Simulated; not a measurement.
A geometry of Cd away from equilibrium: step 18 of the relaxation of a generated trial cell of Cd in the AFLOW prototype A_tI8_139_h (as in C). Level of theory: r2SCAN (plane waves to 500 eV, PAW, scalar-relativistic). Γ-centred k-mesh 10×10×10 on the run's cell (coarser than for final values), Fermi–Dirac smearing 0.05 eV.

```xyz
4
Lattice="-3.0094 3.0094 2.6881 3.0094 -3.0094 2.6881 3.0094 3.0094 -2.6881" Properties=species:S:1:pos:R:3 pbc="T T T"
Cd     1.5047     1.5047     0.0000
Cd    -1.5047     1.5047     2.6881
Cd     1.5047    -1.5047     2.6881
Cd     1.5047     1.5047     2.6881
```

Question: Which atoms carry the largest force, and which way does it point?

Answer: No atom: all forces are below 0.005 eV/Å; only the cell is out of equilibrium.

Question: What is the pressure?

Answer: +3.5 GPa, compression positive.

Question: How much energy per atom can still be gained by relaxing?

Answer: 0.06 eV/atom; the path ends in Pm-3m (No. 221) (AFLOW prototype A_cP1_221_a (A_h)).

No spin polarisation in the result.

The run could not lose the symmetry of its start, so the end can be a saddle point.

The end of the path is a generated cell of Cd: the first start was made by placing the elements on the sites of a structure type, and the end was not matched to a known phase here, so it may be hypothetical. Known forms of Cd include space group No. 194.
